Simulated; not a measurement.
Crystals of one structure type (rock salt) and one family of elements, relaxed and computed with PBEsol in a plane-wave PAW code.

| crystal | V (Å³/atom) | gap (eV) |
|---|---|---|
| LiF | 8.05 | 9.05 |
| KF | 18.68 | 6.15 |
| LiBr | 19.80 | 4.98 |
| CsF | 26.41 | 5.39 |
| NaI | 32.82 | 3.59 |
| CsCl | 41.03 | 4.89 |
| KI | 43.00 | ? |

### Question
Fit a straight line to E_g against V and predict the withheld value.

### Answer
Least squares on the 6 shown rows: E_g = -0.128 × V + (8.807), with a scatter of 1.01. For KI this gives 3.30. The run itself gave 3.87, within the scatter.

Not the usual ambient phase: CsCl, rock salt. All cells were relaxed under the symmetry of their starts (and spin orders); stability against distortions was not tested throughout. Spin–orbit coupling is left out wherever it is not named.

Potentials: the later of the program's two PAW sets.
